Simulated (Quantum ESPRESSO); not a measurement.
```
CELL_PARAMETERS angstrom
      3.26840     0.00000     0.00000
     -1.63420     2.83052     0.00000
      0.00000     0.00000    16.30000
ATOMIC_POSITIONS crystal
  Se 0.00000 0.00000 0.89797
  Se 0.00000 0.00000 0.10203
  Mo 0.33333 0.66667 0.00000
```

The layer was cut from Materials Project entry mp-1634 and relaxed with PBEsol in a cell 16.3 Å high, with the Coulomb interaction truncated along z.

What does PBE (pw.x of Quantum ESPRESSO, ONCV potentials, scalar-relativistic) give for the electronic structure near the Fermi level?

The PBE gap is direct, 1.58 eV at K. The valence-band maximum lies 5.29 eV below the vacuum level. Spin-orbit splittings are left out.
